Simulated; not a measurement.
SrAlGeH:
```cif
data_HAlGeSr
_chemical_formula_sum 'Sr1 Al1 Ge1 H1'
_space_group_name_H-M_alt 'P3m1'
_space_group_IT_number 156
_space_group_name_Hall 'P 3 -2"'
_cell_length_a 4.23989
_cell_length_b 4.23989
_cell_length_c 4.99086
_cell_angle_alpha 90.000
_cell_angle_beta 90.000
_cell_angle_gamma 120.000
loop_
_atom_site_label
_atom_site_type_symbol
_atom_site_symmetry_multiplicity
_atom_site_Wyckoff_symbol
_atom_site_fract_x
_atom_site_fract_y
_atom_site_fract_z
_atom_site_occupancy
Sr1 Sr 1 b 0.33333 0.66667 0.00021 1
Al1 Al 1 a 0.00000 0.00000 0.45766 1
Ge1 Ge 1 c 0.66667 0.33333 0.56023 1
H1 H 1 a 0.00000 0.00000 0.11110 1
```

Relaxed at zero pressure with r²SCAN (plane waves, PAW).

**Question.** The volume is raised by 9 % and shape and atoms relax at that volume. What pressure results, and how do the axes share the change?

**Answer.** -3.7 GPa; a 1.9 %, b 1.9 %, c 4.9 %; the energy rises by 22 meV/atom.

**Question.** The gap sampled on the k-mesh is 1.04 eV before. And after?

**Answer.** 1.01 eV.

**Question.** Give the new structure.

**Answer.** 
Space group P3m1 (No. 156); a = b = 4.321 Å, c = 5.238 Å, α = β = 90.00°, γ = 120.00°

```csv
atom,site,symmetry,x,y,z
Sr,1b,3m.,0.3333,0.6667,0.9939
Al,1a,3m.,0.0000,0.0000,0.4546
Ge,1c,3m.,0.6667,0.3333,0.5598
H,1a,3m.,0.0000,0.0000,0.1209
```

The phase is kept; no other phase was compared at this pressure.

The workflow started from a Materials Project entry (that database holds measured and hypothetical structures alike); the Crystallography Open Database copy checked does not list it. Whether it is the stable phase at ambient conditions was not checked. The r²SCAN relaxation kept the symmetry of its start; its stability against distortions is not shown here. Scalar-relativistic: spin–orbit coupling is off unless named, which matters more the heavier the elements.

Potentials: the later of the program's two PAW sets.
